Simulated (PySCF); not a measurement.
# Data sheet of CrF2O2 (SMILES [O]=[Cr](=[O])([F])[F])

```csv
quantity,value,level,conditions
dipole moment,0.09 D,"CAM-B3LYP/def2-TZVP, PySCF",[1]
dipole moment,0.15 D,"PBE/def2-TZVP, PySCF",[1]
dipole moment,0.14 D,"PBE/def2-TZVP, PySCF",[2]
dipole moment,0.13 D,"ωB97X/def2-TZVP, PySCF",[2]
highest occupied level,-12.08 eV,"CAM-B3LYP/def2-TZVP, PySCF",[1]
highest occupied level,-8.76 eV,"PBE/def2-TZVP, PySCF",[1]
highest occupied level,-8.77 eV,"PBE/def2-TZVP, PySCF",[2]
highest occupied level,-13.04 eV,"ωB97X/def2-TZVP, PySCF",[2]
mean static polarisability,34.8 bohr³,"CAM-B3LYP/def2-TZVP, PySCF",[1]
mean static polarisability,36.4 bohr³,"PBE/def2-TZVP, PySCF",[2]
mean static polarisability,35.9 bohr³,"PBE/def2-TZVP, PySCF",[1]
mean static polarisability,35.6 bohr³,"ωB97X/def2-TZVP, PySCF",[2]
orbital gap,8.24 eV,"CAM-B3LYP/def2-TZVP, PySCF",[1]
orbital gap,3.04 eV,"PBE/def2-TZVP, PySCF",[2]
orbital gap,3.15 eV,"PBE/def2-TZVP, PySCF",[1]
orbital gap,10.21 eV,"ωB97X/def2-TZVP, PySCF",[2]
```

[1] gas phase, geometry PBE0-D3(BJ)/def2-SVP. [2] gas phase, geometry B3LYP-D3(BJ)/def2-SVP.

Each value carries the errors of the level beside it; levels differ from row to row.
